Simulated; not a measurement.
RaGe2 in the AlB2-type structure

Computed with an electronic-structure code (plane waves, PAW, 600 eV cutoff): PBEsol, scalar-relativistic, no spin polarisation, 8×8×6 k-mesh, Gaussian smearing of 0.05 eV. The datasets are the program's generated set soft_2.

```
Ra Ge
1.0
     4.49269    0.00000    0.00000
    -2.24635    3.89078    0.00000
     0.00000    0.00000    4.98578
Ra Ge
1 2
Direct
  0.00000 0.00000 0.00000
  0.33333 0.66667 0.50000
  0.66667 0.33333 0.50000
```

The start was a prototype's sites filled with these elements, not a measured cell.

Cell and atoms are those of this level's equilibrium.

The cell has space group P6/mmm (read at 0.01 Å). In it the stress is 0.02, 0.02, -0.05, 0.00, 0.00, 0.00 GPa and the largest force component 0.000 eV/Å. Each change below starts from this cell, without further relaxation. Stress is in GPa, positive in compression, in the order xx, yy, zz, yz, xz, xy; energies are counted from the cell above and are free energies with the smearing's entropy, which match forces and stress in a metal.

What happens when atom 1 (Ra) is moved by 0.02 Å along y?

The energy changes by 0.5 meV per cell, and the force on it along the shift is -0.0486 eV/Å (−F/u = 2.43 eV/Å²). Stress: 0.03, 0.03, -0.04, 0.00, 0.00, 0.00.
| atom | Fx (eV/Å) | Fy | Fz |
| --- | --- | --- | --- |
| Ra1 | 0.000 | -0.049 | 0.000 |
| Ge2 | 0.000 | 0.025 | 0.000 |
| Ge3 | 0.000 | 0.024 | 0.000 |

What stress follows from an engineering strain of 3 % in xy, atoms carried along?

0.11, 0.06, 0.03, 0.00, 0.00, -0.08 GPa; the energy changes by 0.1 meV per cell.
| atom | Fx (eV/Å) | Fy | Fz |
| --- | --- | --- | --- |
| Ra1 | 0.000 | 0.000 | 0.000 |
| Ge2 | -0.108 | 0.010 | 0.000 |
| Ge3 | 0.108 | -0.010 | 0.000 |

These numbers lack spin–orbit coupling.

Cost: 3 timed runs behind this (PBEsol single point; inputs of 3 atoms) took 16 to 22 s of wall time each, on 4 threads (processor not recorded). The program was a development build.
